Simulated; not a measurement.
WO₃:
Space group P2₁/c (No. 14); a = 3.859 Å, b = 7.673 Å, c = 7.477 Å, α = 90.00°, β = 90.02°, γ = 90.00°

| atom | site | symmetry | x | y | z |
|---|---|---|---|---|---|
| W | 4e | 1 | 0.0473 | 0.7787 | 0.2477 |
| O | 4e | 1 | 0.0041 | 0.0093 | 0.2682 |
| O | 4e | 1 | 0.0002 | 0.7318 | 0.4988 |
| O | 4e | 1 | 0.4923 | 0.2610 | 0.2499 |

Relaxed at zero pressure with plane-wave PAW PBEsol.

### Question
The volume is lowered by 9 % and shape and atoms relax at that volume. What pressure results, and how do the axes share the change?

### Answer
7.6 GPa; a -0.8 %, b -6.3 %, c -2.1 %; the energy rises by 23 meV/atom.

### Question
Give the new structure.

### Answer

Space group P2₁/c (No. 14); a = 3.8291 Å, b = 7.1880 Å, c = 7.3189 Å, α = 90.00°, β = 90.10°, γ = 90.00°

| atom | site | symmetry | x | y | z |
|---|---|---|---|---|---|
| W | 4e | 1 | 0.0669 | 0.7510 | 0.2302 |
| O | 4e | 1 | 0.0011 | 0.4976 | 0.1844 |
| O | 4e | 1 | 0.9777 | 0.1833 | 0.0070 |
| O | 4e | 1 | 0.4723 | 0.2496 | 0.2558 |

The phase is kept; no other phase was compared at this pressure.

Space group P2_1/c. The workflow started from a Materials Project entry (that database holds measured and hypothetical structures alike); the Crystallography Open Database files this formula in space group No. 14, but the cells were not matched. Whether it is the stable phase at ambient conditions was not checked. Symmetry was held in the PBEsol relaxation; whether a distortion lowers the energy is not shown. No spin polarisation was allowed. No Hubbard U is applied. Spin–orbit coupling is left out wherever it is not named.

Potentials: the later of the program's two PAW sets.
